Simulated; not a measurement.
In the unnamed program at the PBEsol level (PAW), CdIn2O4 in the spinel structure (Fd-3m) relaxes to a = 9.191 Å. In has 6 nearest neighbours from 2.19 Å (octahedral); O has 4 nearest neighbours from 2.19 Å (tetrahedral); Cd has 4 nearest neighbours from 2.19 Å (tetrahedral). Its formation energy from the elements is -1.47 eV/atom, with no fitted shifts.

The Kohn–Sham gap is 0.97 eV (indirect). The valence maximum lies at L and the conduction minimum at Γ. HSE06 on the same cell gives 2.54 eV. Gap from PBEsol with spin–orbit coupling: 0.97 eV. Electrons at the band edge weigh 0.16 mₑ (isotropic).

An equation-of-state fit gives a bulk modulus of 141 GPa.

The cell was relaxed with PBEsol under the symmetry of its start. The references are the lowest solids computed at this level, not always the standard phases (solids in place of the gases). Spin–orbit coupling is left out wherever it is not named.

Potentials: the later of the program's two PAW sets.
